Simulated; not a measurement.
The slice is one period of a {100} plane through atoms; its size isn't given.

Method: PBEsol (plane waves to 420 eV, PAW, scalar-relativistic). Near the nuclei the fields are pseudised (PAW); where an atom keeps semicore shells as valence, they peak there.

```
|1257899998776666677899998752|
|4568999998776666677899999865|
|7789999998776666677899999987|
|8899999988776666677889999998|
|9999999988766666667889999999|
|9999999887766666667788999999|
|9999998877766666667778899999|
|9999888777666666666777888999|
|8888887777666666666777788888|
|7777777766666666666667777777|
|7777766666666666666666667777|
|6666666666666666666666666666|
|6666666666666666666666666666|
|6666666666666666666666666666|
|6666666666666666666666666666|
|6666666666666666666666666666|
|7777766666666666666666667777|
|7777777766666666666667777777|
|8888887777666666666777788888|
|9999888777666666666777888999|
|9999998877766666667778899999|
|9999999887766666667788999999|
|9999999988766666667889999999|
|8899999988776666677889999998|
|7789999998776666677899999987|
|4568999998776666677899999865|
|1257899998776666677899998752|
|0147899998776666677899998741|
```
Scale: ten equal steps from -1.55 (start of '0') to -0.15 (end of '9'), in the order '0123456789'. Values: log₁₀ of the valence density in e/Å³. The map has 28 points along u (one character each, u = 0 at the left) and 28 along v (v = 0 in the bottom row). The scale is logarithmic, as a density can span decades between atoms and voids.

```
|xxxxx4798763100013678974xxxx|
|xxxxx6899763100013679986xxxx|
|xxxx479997631000136799974xxx|
|xxx47999975310001357999974xx|
|3467999987531000135789999764|
|7789999986531101135689999987|
|8999999876431101134678999999|
|8899988765321111123567889998|
|7777776654321111123456677777|
|6666555433222111222334555666|
|3333333322222222222223333333|
|1111111111222222222111111111|
|0000001111122222221111100000|
|0000000011122222221110000000|
|0000001111122222221111100000|
|1111111111222222222111111111|
|3333333322222222222223333333|
|6666555433222111222334555666|
|7777776654321111123456677777|
|8899988765321111123567889998|
|8999999876431101134678999999|
|7789999986531101135689999987|
|3467999987531000135789999764|
|xxx47999975310001357999974xx|
|xxxx479997631000136799974xxx|
|xxxxx6899763100013679986xxxx|
|xxxxx4798763100013678974xxxx|
|xxxxx3788763100013678873xxxx|
```
Scale: ten equal steps from 0.21 (start of '0') to 0.80 (end of '9'), in the order '0123456789'. Values: electron localisation function (ELF). The map has 28 points along u (one character each, u = 0 at the left) and 28 along v (v = 0 in the bottom row). Points within 0.5 Å of a nucleus are blanked (x), as the pseudised field means little there.

**Question.** Which relaxed crystal do these maps come from?
(A) ZnCu (CsCl type)
(B) hypothetical NbP (CsCl type)
(C) CsCl (CsCl type)

**Answer.** B, hypothetical NbP (CsCl type). Atoms on the slice: P at (0.00, 0.00)

All were relaxed with their symmetry unable to fall. NbP is run without spin polarisation. NbP was placed on the CsCl prototype; in this space group it isn't among the measured cells at hand, so it is a hypothetical phase, unless it forms under other conditions. ZnCu is run without spin polarisation.
